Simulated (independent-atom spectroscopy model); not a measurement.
Simulated microprobe data: single-scattering Monte Carlo (8000 tracks, Dirac elastic cross sections, Joy-Luo stopping), k-ratios against notional pure-element standards, absorption on the way out, no fluorescence or Coster-Kronig feeding. H to Be give no line.

**Question.** At 20 keV and take-off angle 52.5° a compound of density 5.315 g/cm³ gives the k-ratios Sr Lα 0.260, Co Kα 0.435, P Kα 0.151. It holds only these elements. What is its simplest formula?

**Answer.** The composition follows by iterating the matrix correction: SrCo₂P₂, with mass fractions Sr 32.8 %, Co 44.1 %, P 23.2 %. The matrix corrections, mass fraction over k-ratio, are Sr 1.26, Co 1.01, P 1.53; the escaping fractions of the generated X-rays are Sr 0.64, Co 0.97, P 0.54.

Run: 1.0 s of CPU time on 1 thread of Intel(R) Xeon(R) Processor @ 2.60GHz (shared host), peak memory 0.87 GiB. The time includes the standards where they had not yet been cached.
